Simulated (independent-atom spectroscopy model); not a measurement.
Calculated: specular X-ray reflectivity by Parratt recursion with Névot-Croce roughness and Henke factors; no beam divergence or background; θ is the grazing angle of incidence, not 2θ. Photon energy 10000 eV (λ = 1.2398 Å).

Question: A film of Al₂O₃ lies on GaAs (density 5.32 g/cm³, roughness 0.21 nm). What thickness, density and surface roughness give this curve?

```
θ (°)  log₁₀ R
  0.1     0.00
 0.15    -0.01
  0.2    -0.01
 0.25    -0.54
  0.3    -1.72
 0.35    -2.01
  0.4    -2.09
 0.45    -2.19
  0.5    -2.35
 0.55    -2.57
  0.6    -2.84
 0.65    -3.13
  0.7    -3.39
 0.75    -3.50
  0.8    -3.50
 0.85    -3.49
  0.9    -3.52
 0.95    -3.61
    1    -3.76
 1.05    -3.96
  1.1    -4.18
 1.15    -4.36
  1.2    -4.39
 1.25    -4.35
  1.3    -4.31
 1.35    -4.32
  1.4    -4.39
 1.45    -4.52
  1.5    -4.70
 1.55    -4.91
  1.6    -5.05
 1.65    -5.06
  1.7    -4.99
 1.75    -4.94
  1.8    -4.93
 1.85    -4.99
  1.9    -5.12
 1.95    -5.29
    2    -5.50
 2.05    -5.63
  2.1    -5.63
 2.15    -5.54
  2.2    -5.48
 2.25    -5.47
  2.3    -5.53
 2.35    -5.64
  2.4    -5.82
 2.45    -6.03
  2.5    -6.17
 2.55    -6.15
  2.6    -6.06
 2.65    -5.98
  2.7    -5.97
 2.75    -6.02
  2.8    -6.14
 2.85    -6.32
  2.9    -6.54
 2.95    -6.69
    3    -6.66
 3.05    -6.55
```

Answer: The curve was made with thickness 7.86 nm, density 3.68 g/cm³ and roughness 0.25 nm. In a fit the fringe spacing fixes the thickness, the fringe contrast the density (the film is lighter than the substrate, whose critical angle can dominate), and the decay at high angle the roughness. Three successive clear minima on this grid, from 2.05° to 2.95°, give λ/(2Δsin θ) ≈ 7.9 nm without a refraction correction.
